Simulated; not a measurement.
MgSn2O in space group R3m (No. 160; Mg on 3a, O on 3a, Sn on 3a, Sn on 3a) at seven volumes, plane-wave PAW PBEsol, shape and atoms relaxed at each. One row is withheld.

```json
[
 {"V (Å³/atom)": "20.881", "P (GPa)": "5.74"},
 {"V (Å³/atom)": "21.569", "P (GPa)": "3.49"},
 {"V (Å³/atom)": "22.257", "P (GPa)": "1.59"},
 {"V (Å³/atom)": "22.946", "P (GPa)": "0.00"},
 {"V (Å³/atom)": "23.634", "P (GPa)": "-1.33"},
 {"V (Å³/atom)": "24.322", "P (GPa)": "?"},
 {"V (Å³/atom)": "25.011", "P (GPa)": "-3.40"}
]
```

### Question
Fit the shown pressures and predict the withheld one.

### Answer
Third-order Birch–Murnaghan: P = (3/2)B₀(x^(7/2) − x^(5/2))[1 + (3/4)(B′ − 4)(x − 1)] with x = (V₀/V)^(2/3). Least squares on the six rows gives V₀ = 22.947 Å³/atom, B₀ = 48.50 GPa, B′ = 4.80. At V = 24.322, x = 0.9619 and P = -2.46 GPa. The run itself gave -2.45 GPa.

The start of the workflow was typed in or built on a structure type; neither database checked (COD, Materials Project) lists it. Whether it is the stable phase at ambient conditions was not checked. The cell was relaxed with PBEsol under the symmetry of its start; whether a distortion lowers the energy is not shown. The volume moved by 19 % from the start of the relaxation. Spin–orbit coupling is left out wherever it is not named.

Potentials: the earlier of the program's two PAW sets. The files were generated under PBE; for other functionals the program regenerates the frozen cores, and for LDA and PBEsol the local potential too.
